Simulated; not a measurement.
**LiNbN₂: Electrostatic potentials at the N nuclei**

Cell: a computed structure from the Materials Project (it need not be an observed phase).

```yaml
crystal:
  lattice:
    - [6.13354, 0.00000, 0.00000]
    - [0.00000, 4.24402, 0.00000]
    - [0.00000, 0.00000, 7.36251]
  atoms:
    - { symbol: Li, position: [0.57698, 0.75000, 0.60759] }
    - { symbol: Li, position: [0.42302, 0.25000, 0.39241] }
    - { symbol: Li, position: [0.92302, 0.25000, 0.10759] }
    - { symbol: Li, position: [0.07698, 0.75000, 0.89241] }
    - { symbol: Nb, position: [0.58206, 0.75000, 0.13448] }
    - { symbol: Nb, position: [0.41794, 0.25000, 0.86552] }
    - { symbol: Nb, position: [0.91794, 0.25000, 0.63448] }
    - { symbol: Nb, position: [0.08206, 0.75000, 0.36552] }
    - { symbol: N, position: [0.58978, 0.25000, 0.64485] }
    - { symbol: N, position: [0.41022, 0.75000, 0.35515] }
    - { symbol: N, position: [0.91022, 0.75000, 0.14485] }
    - { symbol: N, position: [0.08978, 0.25000, 0.85515] }
    - { symbol: N, position: [0.57975, 0.25000, 0.10344] }
    - { symbol: N, position: [0.42025, 0.75000, 0.89656] }
    - { symbol: N, position: [0.92025, 0.75000, 0.60344] }
    - { symbol: N, position: [0.07975, 0.25000, 0.39656] }
```

Atoms are numbered from 1 in the order listed; like atoms form one site, named after its first atom.

Computed with an electronic-structure code: DFT, r2SCAN, plane waves and PAW (field gradients read without the response of the frozen cores, which leaves them typically 4 to 6 % off), scalar-relativistic, 500 eV cutoff, Γ-centred 5×7×4 k-points, Fermi–Dirac smearing 0.02 eV.

The potential at a nucleus is that of all electrons and the other nuclei. A higher potential binds the core electrons more strongly, so differences between sites of one element are the initial-state part of core-level shifts.

Problem. Rank the N sites by the potential at the nucleus, lowest first, and give each against the lowest.
A. atom 9: 2 Nb at 1.94–2.01 Å, 3 Li at 2.12–2.14 Å
B. atom 13: 3 Nb at 2.01–2.13 Å, 2 Li at 2.11–2.33 Å

Solution. A (0.00 V), B (0.38 V).

The largest force is 0.4 eV/Å, so the atoms aren't at the calculated equilibrium and relaxing them would move these values.

The run behind this (16 atoms in its input) took 46 s (wall time) on one thread of Intel Xeon Platinum 8375C (Ice Lake), with a peak memory of 1 GiB. The command was `dft run input.yaml --threads 1 --pin off --max-ram 3072MiB --backend cpu --events-out ev --progress --plain --runs-dir out`. The host was shared, and the program was a development build.
